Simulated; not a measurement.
ZnSe:
```cif
data_SeZn
_chemical_formula_sum 'Zn1 Se1'
_space_group_name_H-M_alt 'P 1'
_space_group_IT_number 1
_cell_length_a 3.98357
_cell_length_b 3.98357
_cell_length_c 3.98357
_cell_angle_alpha 60.000
_cell_angle_beta 60.000
_cell_angle_gamma 60.000
loop_
_space_group_symop_operation_xyz
  'x, y, z'
loop_
_atom_site_label
_atom_site_type_symbol
_atom_site_fract_x
_atom_site_fract_y
_atom_site_fract_z
_atom_site_occupancy
Zn1 Zn 0.00000 0.00000 0.00000 1
Se1 Se 0.25000 0.25000 0.25000 1
```

Relaxed with PBEsol.

Task: Decompose the optical modes at the zone centre into irreducible representations, and say which are infrared and Raman allowed.

Result: Point group -43m: Γ_opt = T2. Infrared: T2. Raman: T2.

Task: Assign frequencies (DFPT, PBEsol (plane waves, PAW); without the LO–TO term).

Result: T2 209 cm⁻¹.

Space group F-43m (zinc blende). Symmetry was held in the PBEsol relaxation; phonons on a q-mesh show no instability.

Potentials: the earlier of the program's two PAW sets. The files were generated under PBE; for other functionals the program regenerates the frozen cores, and for LDA and PBEsol the local potential too.
